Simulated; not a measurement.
Li3Pd: what symmetry allows forces and stress to be

```
Li Pd
1.0
    -1.96887    1.96887    3.87948
     1.96887   -1.96887    3.87948
     1.96887    1.96887   -3.87948
Li Pd
3 1
Direct
  0.71764 0.21764 0.50000
  0.21764 0.71764 0.50000
  0.54147 0.54147 0.00000
  0.02324 0.02324 0.00000
```

Method: DFT PBEsol, scalar-relativistic, plane waves, PAW.

Settings: cutoff 420 eV, Γ-centred mesh 14×14×14 on the computed 4-atom cell, Gaussian smearing of 0.10 eV; no spin polarisation.

This distorted cell has space group I4mm, with 8 operations.

Without a calculation: in which directions can each atom feel a force?

A force must be left unchanged by every operation that keeps its atom in place, so it lies in the space that those operations leave fixed. Atoms that the group maps onto each other feel forces of one size.
| atom | site symmetry | operations at the site | equivalent to atom | allowed force (Cartesian) |
| --- | --- | --- | --- | --- |
| Li1 | 2mm. | 4 | 1 | along (0.00, 0.00, 1.00) |
| Li2 | 2mm. | 4 | 1 | along (0.00, 0.00, 1.00) |
| Li3 | 4mm | 8 | 3 | along (0.00, 0.00, 1.00) |
| Pd4 | 4mm | 8 | 4 | along (0.00, 0.00, 1.00) |

That leaves 3 independent force components of 12, tied by 1 condition that the forces sum to zero, so 2 remain. A relaxation in this cell that keeps the symmetry moves the atoms in these directions alone.

And the stress tensor?

It must be invariant under the point group, which leaves 2 independent components: yz, xz, xy vanish; xx = yy.

Do the computed values obey this?

Yes. Forces (eV/Å):
```
Li1  0.000  0.000  1.174
Li2  0.000  0.000  1.174
Li3  0.000  0.000 -1.413
Pd4  0.000  0.000 -0.936
```

Stress (GPa, compression positive, xx yy zz yz xz xy): 2.23 2.23 -0.56 0.00 0.00 0.00. The program imposes the same operations on density, forces and stress, so this confirms the analysis and is no independent test of the calculation.

The PBEsol single point behind this (4 atoms in its input) needed 13 s on one thread (processor not recorded). The program was a development build.
